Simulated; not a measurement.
SiO2 in space group P4_12_12 (No. 92; Si on 4a, O on 8b) is relaxed with plane-wave PAW PBEsol. What lattice parameters of the conventional cell result?

a = 5.028 Å, c = 7.010 Å.

Give the free coordinates with the occupied sites.

In one choice of origin and axes:

| atom | site | symmetry | x | y | z |
|---|---|---|---|---|---|
| Si | 4a | ..2 | 0.2981 | 0.2981 | 0.0000 |
| O | 8b | 1 | 0.2396 | 0.1020 | 0.1784 |

Is it a metal or does it have a gap at this level?

A gap of 5.57 eV, direct.

Symmetry was held in the PBEsol relaxation.

Potentials: the earlier of the program's two PAW sets. The files were generated under PBE; for other functionals the program regenerates the frozen cores, and for LDA and PBEsol the local potential too.
